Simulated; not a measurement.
AlP:
```
AlP
1.0
    3.82091     0.00000     0.00000
   -1.91045     3.30900     0.00000
    0.00000     0.00000     8.63292
Al P
3 3
Direct
  0.00000   0.49982   0.66667
  0.50018   0.50018   0.00000
  0.49982   0.00000   0.33333
  0.00000   0.49989   0.16667
  0.50011   0.50011   0.50000
  0.49989   0.00000   0.83333
```

Relaxed with PBEsol. 

**Question.** HSE06 on this cell (PAW) gives a gap of 1.57 eV. What does PBEsol give?

**Answer.** 0.84 eV.

Cost on shared cores: the PBEsol run (SCF on a 8×8×4 mesh, then bands and DOS) around 40 core-seconds (rough), the HSE06 run (SCF on 5×5×2, then a few points) roughly 30 core-seconds; the tasks are unlike.

Space group P6_422. The start of the workflow was typed in or built on a structure type; neither database checked (COD, Materials Project) lists it. It is not the phase usual at ambient conditions (space group No. 216). Symmetry was held in the PBEsol relaxation; of distortions, only those at the zone centre were tested.

Potentials: the earlier of the program's two PAW sets. The files were generated under PBE; for other functionals the program regenerates the frozen cores, and for LDA and PBEsol the local potential too.

The program is a plane-wave DFT code.
